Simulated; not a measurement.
La₃In:
```cif
data_InLa3
_chemical_formula_sum 'La3 In1'
_space_group_name_H-M_alt 'Pm-3m'
_space_group_IT_number 221
_space_group_name_Hall '-P 4 2 3'
_cell_length_a 4.90276
_cell_length_b 4.90276
_cell_length_c 4.90276
_cell_angle_alpha 90.000
_cell_angle_beta 90.000
_cell_angle_gamma 90.000
loop_
_atom_site_label
_atom_site_type_symbol
_atom_site_symmetry_multiplicity
_atom_site_Wyckoff_symbol
_atom_site_fract_x
_atom_site_fract_y
_atom_site_fract_z
_atom_site_occupancy
La1 La 3 c 0.00000 0.50000 0.50000 1
In1 In 1 a 0.00000 0.00000 0.00000 1
```

Relaxed with LDA.

**Question.** Decompose the optical modes at the zone centre into irreducible representations, and say which are infrared and Raman allowed.

**Answer.** Point group m-3m: Γ_opt = 2T1u + T2u. Infrared: T1u. Raman: none.

**Question.** Assign frequencies (DFPT, LDA in a plane-wave PAW code).

**Answer.** T2u 45, T1u 80, T1u 108 cm⁻¹.

The first step of the workflow began from a Materials Project structure, measured or hypothetical; the Crystallography Open Database files this formula in space group No. 221, but the cells were not matched. Its standing as an ambient phase is unchecked. The cell was relaxed with LDA under the symmetry of its start; of distortions, only those at the zone centre were tested. As this level gives no gap, phonon frequencies hold no LO–TO term and depend on the k-mesh and smearing (Fermi–Dirac, 0.1 eV here). Spin–orbit coupling is left out wherever it is not named.

Potentials: the later of the program's two PAW sets.
